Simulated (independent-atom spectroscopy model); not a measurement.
# Microprobe k-ratios of Sm₄CdIr

Material: Sm₄CdIr, density 9.063 g/cm³ (from a DFT-relaxed cell). k-ratios are calculated against notional pure-element standards by Monte Carlo with 8000 tracks; absorption is included, secondary fluorescence is not, and H to Be give no line.

Beam 20 keV at normal incidence, take-off angle 40°.

```
 line  mass share (%)  k-ratio  k / mass fraction  escaping fraction  mean depth (nm)
Sm Lα            66.4    0.645               0.97               0.89              270
Cd Lα            12.4    0.103               0.83               0.65              300
Ir Mα            21.2    0.129               0.61               0.41              320
```

Run: 0.63 s of CPU time on 1 thread of Intel(R) Xeon(R) Processor @ 2.60GHz (shared host), peak memory 0.87 GiB. The time includes the standards where they had not yet been cached.
